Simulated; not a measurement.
According to PBE in a plane-wave PAW code, Si in the cubic phase (Ia-3; Si on 16c) relaxes to a = 6.660 Å. Si has 4 nearest neighbours from 2.34 Å (tetrahedral).

Electronic character: metallic (no gap).

An equation-of-state fit gives a bulk modulus of 841 kbar.

The workflow started from an entry of the Crystallography Open Database (COD), which files this formula under 3 space groups. It is not the phase usual at ambient conditions (space group No. 227). Symmetry was held in the PBE relaxation; whether a distortion lowers the energy is not shown.

Potentials: the earlier of the program's two PAW sets.
